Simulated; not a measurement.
LuAlN₂ in space group P3m1 (No. 156; Lu on 1b, N on 1b, Al on 1c, N on 1c) under volume change, DFT-PBE with PAW potentials, shape and atoms relaxed at each volume.

| V (Å³/atom) | E − E(relaxed) (meV/atom) | P (GPa) | gap on the k-mesh (eV) |
|---|---|---|---|
| 12.517 | 57.1 | 15.97 | 2.35 |
| 12.930 | 24.0 | 9.83 | 2.25 |
| 13.343 | 5.7 | 4.55 | 2.15 |
| 13.755 | 0.0 | 0.00 | 2.05 |
| 14.168 | 5.2 | -3.93 | 1.94 |
| 14.581 | 19.8 | -7.31 | 1.84 |
| 14.993 | 42.4 | -10.22 | 1.74 |

**Question.** What does a third-order Birch–Murnaghan fit give for V₀, B₀ and B′?

**Answer.** V₀ = 13.75 Å³/atom, B₀ = 141 GPa, B′ = 4.0.

**Question.** How does the gap respond to pressure near equilibrium?

**Answer.** dE_g/d ln V ≈ -3.4 eV, so dE_g/dP = −(dE_g/d ln V)/B₀ ≈ 24 meV/GPa (for the gap sampled on this mesh).

The start of the workflow was typed in or built on a structure type; neither database checked (COD, Materials Project) lists it. Whether it is the stable phase at ambient conditions was not checked. The PBE relaxation kept the symmetry of its start; its stability against distortions is not shown here. Spin–orbit coupling is left out wherever it is not named.

Potentials: the earlier of the program's two PAW sets.
